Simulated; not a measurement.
ZnS (wurtzite, space group No. 186) at seven volumes, PBE in a plane-wave PAW code, shape and atoms relaxed at each. One row is withheld.

```tsv
V (Å³/atom)	P (GPa)	gap on the k-mesh (eV)
18.368	8.03	2.49
18.974	4.90	2.35
19.579	2.25	2.21
20.185	0.00	2.08
20.790	?	?
21.396	-3.54	1.83
22.001	-4.92	1.71
```

Fit the shown pressures and predict the withheld one.

P = (3/2)B₀(x^(7/2) − x^(5/2))[1 + (3/4)(B′ − 4)(x − 1)] with x = (V₀/V)^(2/3). Least squares on the six rows gives V₀ = 20.185 Å³/atom, B₀ = 69.1 GPa, B′ = 4.43. At V = 20.790, x = 0.9805 and P = -1.91 GPa. The run itself gave -1.92 GPa.

Do the same for the gap.

A parabola in y = ln(V/V₀) gives E_g = 2.08 + (-4.3)y + (0)y² eV; at y = 0.0295 that is 1.95 eV. The run gave 1.95 eV.

Space group P6_3mc (wurtzite). The PBE relaxation kept the symmetry of its start; phonons on a q-mesh show no instability.

Potentials: the later of the program's two PAW sets.
